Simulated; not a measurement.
MgH2 (rutile), relaxed and computed with several functionals (plane waves, PAW). Much of their spread follows the volume that each gives.

```tsv
functional	V (Å³/atom)	K_Hill (GPa)
LDA	9.72	?
PBE	10.25	49.7
PBEsol	10.05	51.2
r²SCAN	10.04	52.8
```

Task: Fit a straight line to ln K against ln V and predict the withheld value.

Result: Least squares on the 3 shown rows: ln K = -2.29 × ln V + (9.235), with a scatter of 1 %. For LDA this gives 56.1. The run itself gave 54.2. The miss exceeds the scatter, but LDA lies outside the fitted range of volumes, and two of the three fitted points have nearly the same volume. The slope is thus poorly fixed, and the miss doesn't show that LDA departs from the trend.

All cells were relaxed under the symmetry of their starts (and spin orders); stability against distortions was not tested throughout.

Potentials: the later of the program's two PAW sets.

The program is a plane-wave DFT code.
